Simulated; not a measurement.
A starting guess for NbAs:

```xyz
4
Lattice="-1.7250 1.7250 5.8400 1.7250 -1.7250 5.8400 1.7250 1.7250 -5.8400" Properties=species:S:1:pos:R:3 pbc="T T T"
Nb     0.0000     0.0000     5.8400
Nb     1.7250     0.0000     2.9200
As     0.0000     0.0000    10.6989
As     0.0000     1.7250     1.9389
```

### Question
What pressure and largest force component does r²SCAN (plane waves, PAW) find here?

### Answer
2.1 GPa and 0.28 eV/Å.

### Question
Cell and atoms are relaxed under the start's symmetry. What changes?

### Answer
The volume grows by 1.2 % and the energy changes by -3 meV/atom; space group I4_1md. Structure at the end of this first relaxation, on a 10×10×10 k-mesh:
```xyz
4
Lattice="-1.7279 1.7279 5.8925 1.7279 -1.7279 5.8925 1.7279 1.7279 -5.8925" Properties=species:S:1:pos:R:3 pbc="T T T"
Nb     0.0000     0.0000     5.8829
Nb     1.7279     0.0000     2.9367
As     0.0000     0.0000    10.8045
As     0.0000     1.7279     1.9658
```

Symmetry was held in the r²SCAN relaxation. The run is not spin-polarised.

Potentials: the later of the program's two PAW sets.
